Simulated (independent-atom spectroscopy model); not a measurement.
# X-ray reflectivity of SnO₂ / GaN

Simulated: specular X-ray reflectivity by Parratt recursion with Névot-Croce roughness and Henke factors; no beam divergence or background; θ is the grazing angle of incidence, not 2θ. Photon energy 8047.8 eV; layers from the top.

```csv
layer,density (g/cm³),thickness (nm),roughness of its top (nm)
SnO₂,6.69,45.3,0.61
GaN,6.15,substrate,0.38
```

(θ (°), log₁₀ R): (0.070, -0.02), (0.090, -0.02), (0.110, -0.02), (0.130, -0.03), (0.150, -0.04), (0.170, -0.04), (0.190, -0.05), (0.210, -0.06), (0.230, -0.06), (0.250, -0.08), (0.270, -0.09), (0.290, -0.11), (0.310, -0.14), (0.330, -0.19), (0.350, -0.33), (0.370, -0.61), (0.390, -0.82), (0.410, -1.05), (0.430, -1.14), (0.450, -1.32), (0.470, -1.47), (0.490, -1.51), (0.510, -1.63), (0.530, -1.80), (0.550, -1.84), (0.570, -1.87), (0.590, -2.02), (0.610, -2.15), (0.630, -2.16), (0.650, -2.18), (0.670, -2.31), (0.690, -2.45), (0.710, -2.45), (0.730, -2.45), (0.750, -2.55), (0.770, -2.70), (0.790, -2.73), (0.810, -2.70), (0.830, -2.76), (0.850, -2.91)

The reflectivity stays below one half from 0.35° on. Away from its ends the grid shows 1 minimum deeper than 0.02 in log₁₀ R, and log₁₀ R is -2.9 at 0.85°.
